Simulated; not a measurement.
Q: Te₂Pd in space group P-3m1 (No. 164; Te on 2d, Pd on 1a) is relaxed with the unnamed program at the PBE level (PAW). What lattice parameters of the conventional cell result?

A: a = 4.104 Å, c = 5.202 Å.

Q: Give the free coordinates with the occupied sites.

A: In one choice of origin and axes:

```csv
atom,site,symmetry,x,y,z
Te,2d,3m.,0.3333,0.6667,0.2627
Pd,1a,-3m.,0.0000,0.0000,0.0000
```

Q: Is it a metal or does it have a gap at this level?

A: No gap at this level.

The workflow started from a Materials Project entry (that database holds measured and hypothetical structures alike); the Crystallography Open Database files this formula in space group No. 164, but the cells were not matched. Its standing as an ambient phase is unchecked. Symmetry was held in the PBE relaxation; whether a distortion lowers the energy is not shown. No spin polarisation was allowed. Scalar-relativistic: spin–orbit coupling is off unless named, which matters more the heavier the elements.

Potentials: the earlier of the program's two PAW sets.
